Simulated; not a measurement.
Given:

HfO2:
```
HfO2
1.0
    0.00000     2.52923     2.52923
    2.52923     0.00000     2.52923
    2.52923     2.52923     0.00000
Hf O
1 2
Direct
  0.00000   0.00000   0.00000
  0.25000   0.25000   0.25000
  0.75000   0.75000   0.75000
```

This is the r²SCAN-relaxed structure.

Problem. All from DFT-r²SCAN with PAW potentials, unless another level is named. Predict the static dielectric constant ε0 (ions relaxed, cell fixed).

Solution. 34.9.

Problem. Predict the electronic dielectric constant ε∞ (DFPT).

Solution. 4.91.

Problem. What about the Born charges (a third of the trace)?

Solution. Hf +5.50, O -2.75 e.

Problem. Next, the Bader charges?

Solution. Hf +2.77, O -1.39 e.

Space group Fm-3m (fluorite). This is a known high-temperature phase of the composition, computed here at zero pressure and temperature. The r²SCAN relaxation kept the symmetry of its start. At this level the phase is dynamically unstable (imaginary phonons). The run is not spin-polarised. Spin–orbit coupling is left out wherever it is not named.

Potentials: the later of the program's two PAW sets.
